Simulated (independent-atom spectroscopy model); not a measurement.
Simulated characterisation of ScPt

Density 11.4 g/cm³ (from a cell in the Crystallography Open Database); formula mass 240 g/mol; mass fractions Sc 18.7 %, Pt 81.3 %.

**Photon attenuation.** Calculated by the mixture rule from the Elam, Ravel and Sieber tables (narrow beam).

| hν (keV) | μ/ρ (cm²/g) | half-value layer (mm) | photo (%) | coherent (%) | incoherent (%) |
| --- | --- | --- | --- | --- | --- |
| 2.04 | 995.8 | 0.000611 | 99.0 | 1.0 | 0.0 |
| 5 | 638.3 | 0.000953 | 98.9 | 1.1 | 0.0 |
| 8.048 | 192.8 | 0.00315 | 97.5 | 2.5 | 0.0 |
| 12.6 | 135.7 | 0.00448 | 97.6 | 2.4 | 0.0 |
| 15 | 134.2 | 0.00453 | 98.0 | 2.0 | 0.1 |
| 20 | 64.19 | 0.00947 | 97.0 | 2.9 | 0.1 |
| 30 | 22.30 | 0.0273 | 94.7 | 4.9 | 0.4 |
| 50 | 5.856 | 0.104 | 89.5 | 8.7 | 1.8 |
| 66.9 | 2.770 | 0.220 | 84.5 | 11.6 | 3.9 |
| 661.7 | 0.09803 | 6.20 | 30.7 | 5.2 | 64.1 |

**Electron-excited X-ray lines.** Simulated for a thin foil from relativistic binary-encounter-Bethe cross sections with tabulated yields, Coster-Kronig feeding and branching; no absorption or detector response. Only a fixed set of main lines is modelled (Kα, Kβ; from Sc Lℓ, Lη, Lα, Lβ1-4,6,15, Lγ1-3; from Gd Mα and Mβ, which are rough), and Siegbahn partners within 80 eV are merged at their weighted mean. Lines under 0.5 % are left out.

Conditions: 300 keV beam, spectrum up to 40 keV.

```
energy (keV)  assignment  relative intensity
       0.348       Sc Lℓ                 6.1
       0.353       Sc Lη                 3.0
       0.396    Sc Lα1,2                 6.7
       0.400      Sc Lβ1                 3.4
       0.468    Sc Lβ3,4                 1.8
       2.050    Pt Mα1,2               100.0
       2.127       Pt Mβ                46.6
       4.089    Sc Kα1,2                66.0
       4.460    Sc Kβ1,3                 8.5
       8.266       Pt Lℓ                 3.4
       9.362      Pt Lα2                 7.0
       9.443      Pt Lα1                61.5
       9.975       Pt Lη                0.68
      10.840      Pt Lβ6                0.83
      10.854      Pt Lβ4                 3.3
      11.071      Pt Lβ1                25.3
      11.235      Pt Lβ3                 3.9
      11.248   Pt Lβ2,15                12.6
      12.942      Pt Lγ1                 4.9
      13.273      Pt Lγ2                0.83
      13.361      Pt Lγ3                 1.0
```

**X-ray optical constants.** With n = 1 − δ + iβ, δ and β are computed by summing Henke factors over the formula unit; they are rough near edges. The attenuation length counts photoabsorption alone, and no critical angle is given where β exceeds 0.3 δ.

```tsv
hν (eV)	δ	β	attenuation length (μm)	critical angle (°)
53.6	1.377e-01	1.229e-01	0.0150	–
116	3.791e-02	1.221e-02	0.0696	–
277	5.654e-03	5.797e-03	0.0614	–
797	2.010e-03	1.096e-03	0.113	–
1253.6	9.113e-04	2.792e-04	0.282	–
1486.7	6.458e-04	1.627e-04	0.408	2.06
3380	1.517e-04	4.747e-05	0.615	–
8047.8	2.897e-05	2.693e-06	4.55	0.436
17479.3	6.315e-06	5.601e-07	10.1	0.204
```

The total electron density is 2.83 per Å³.

**Photoelectron survey.** Peak areas are calculated for a homogeneous solid (computed cross sections, dipole angular factors, TPP-2M paths, tabulated binding energies of the elements, no chemical shifts). The TPP-2M gap parameter is set to 0, which shortens the paths if the solid is an insulator. Listed are full shells bound by more than 14 eV, with kinetic energy above 150 eV and area above 1 % of the strongest (a doublet is listed only if both partners pass the cuts on binding and kinetic energy, and then whole if its stronger partner passes 1 %); Auger lines and the 2s levels of N, O and F are left out, and shallow levels are bands in real solids.

Conditions: photon energy 1253.6 eV, 60° between source and analyser.

```tsv
binding energy (eV)	assignment	relative intensity
28.3	Sc 3p	7.5
51.1	Sc 3s	4.3
51.7	Pt 5p3/2	9.8
65.3	Pt 5p1/2	4.0
71.2	Pt 4f7/2	100.0
74.5	Pt 4f5/2	78.2
101.7	Pt 5s	4.3
314.6	Pt 4d5/2	89.2
331.6	Pt 4d3/2	59.2
398.7	Sc 2p3/2	37.9
403.6	Sc 2p1/2	19.4
498.0	Sc 2s	21.7
519.4	Pt 4p3/2	37.0
609.1	Pt 4p1/2	11.6
725.4	Pt 4s	10.0
```
